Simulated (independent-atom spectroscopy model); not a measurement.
Calculated for a thin film: kinematic factor at the mean atomic weight, Rutherford cross section in the laboratory frame with L'Ecuyer screening, area = atoms × cross section. Energy loss, isotope splitting and nuclear resonances are left out, resolution is ideal, and atoms about as light as the ion give no peak. Conditions: 0.2 MeV ¹H ions, scattering angle 120°.

Q: Which composition gives this spectrum?

```tsv
energy (keV)	relative intensity
165.5	36.6
185.5	37.9
188.5	100.0
```

In this model the signal per atom, relative to the largest, is 0.122 for the peak at 165.5, 0.758 for the peak at 185.5, 1.00 for the peak at 188.5.

A. CaV₅O₇
B. Ca₂V₃O₈
C. CaV₂O₆
D. CaV₂O₄

A: C. Assignments: 165.5 O, 185.5 Ca, 188.5 V. Intensity over signal per atom gives O 36.6/0.122 ≈ 300, Ca 37.9/0.758 ≈ 50, V 100.0/1.00 ≈ 100, in the ratio 6 : 1 : 2.
